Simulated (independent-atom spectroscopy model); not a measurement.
## X-ray fluorescence of Th₂Tl

Material: Th₂Tl, density 11.81 g/cm³ (from a DFT-relaxed cell). Calculated with the Sherman equation for a thick sample under monochromatic light: primary fluorescence only, ideal detector. Only a fixed set of main lines is modelled (Kα, Kβ; from Sc Lℓ, Lη, Lα, Lβ1-4,6,15, Lγ1-3; from Gd Mα and Mβ, which are rough), and Siegbahn partners within 80 eV are merged at their weighted mean. Lines under 1 keV or 0.3 % are left out.

Conditions: 20.216 keV photons, incidence 30°, take-off 60° from the surface.

```csv
energy (keV),assignment,relative intensity,depth (μm)
2.270,"Tl Mα1,2",1.0,0.54
2.362,Tl Mβ,0.66,0.58
2.996,"Th Mα1,2",4.0,0.55
3.147,Th Mβ,3.2,0.61
8.953,Tl Lℓ,1.4,2.0
10.172,Tl Lα2,3.3,2.4
10.268,Tl Lα1,29.1,2.5
10.994,Tl Lη,0.54,2.7
11.118,Th Lℓ,6.4,2.7
11.812,Tl Lβ6,0.48,2.9
11.931,Tl Lβ4,2.1,2.9
12.213,Tl Lβ1,22.3,3.0
12.269,"Tl Lβ2,15",7.5,3.0
12.390,Tl Lβ3,2.4,3.0
12.809,Th Lα2,11.2,2.8
12.968,Th Lα1,100.0,2.8
14.291,Tl Lγ1,4.7,3.1
14.511,Th Lη,2.4,3.1
14.625,Tl Lγ2,0.58,3.1
14.738,Tl Lγ3,0.66,3.0
14.970,Th Lβ6,1.8,3.0
15.619,"Th Lβ2,15",25.1,3.1
16.202,Th Lβ1,88.7,3.2
18.980,Th Lγ1,19.4,3.1
```

The depth is the 1/e sampling depth of each line in this geometry.
